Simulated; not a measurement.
An input:

Input:
```yaml
crystal:
  lattice:
    - [8.7076856041, 0.0, 0.0]
    - [-4.353842802, 7.5410769413, 0.0]
    - [0.0, 0.0, 4.4333584496]
  atoms:
    - { symbol: Mo, position: [0.180028421, 0.0, 0.25] }
    - { symbol: Se, position: [0.3448420605, 0.3448420605, 0.25] }
    - { symbol: Mo, position: [0.0, 0.180028421, 0.25] }
    - { symbol: Se, position: [0.6551579395, 0.0, 0.25] }
    - { symbol: Mo, position: [0.819971579, 0.819971579, 0.25] }
    - { symbol: Se, position: [0.0, 0.6551579395, 0.25] }
    - { symbol: Mo, position: [0.180028421, 0.180028421, 0.75] }
    - { symbol: Se, position: [0.0, 0.3448420605, 0.75] }
    - { symbol: Mo, position: [0.819971579, 0.0, 0.75] }
    - { symbol: Se, position: [0.6551579395, 0.6551579395, 0.75] }
    - { symbol: Mo, position: [0.0, 0.819971579, 0.75] }
    - { symbol: Se, position: [0.3448420605, 0.0, 0.75] }
kpoints:
  mp_grid: { grid: [6, 6, 9] }
basis: { xc_grid: 2 }
hamiltonian:
  xc: pbe
  dispersion: d3bj
  pseudopotentials: { kind: paw }
scf:
  occupations: { method: gaussian, width: 0.05 }
relax:
  f_tol: 0.01
  max_steps: 60
  cell: { stress_tol: 0.008 }
output: { eigenvalues: true }
```

### Question
How many symmetry operations and irreducible k-points will the run report?

### Answer
24 operations, 35 of 324 k-points.

### Question
With a cutoff of 420 eV, how many plane waves at Γ?

### Answer
5709.

It took very roughly 7 core-minutes on shared server cores.

Space group P6_3/mcm. The start of the workflow was typed in or built on a structure type; neither database checked (COD, Materials Project) lists it. Whether it is the stable phase at ambient conditions was not checked. The cell was relaxed with PBE+D3(BJ) under the symmetry of its start; its stability against distortions is not shown here. No spin polarisation was allowed.

Potentials: the later of the program's two PAW sets.

The program is a plane-wave DFT code.
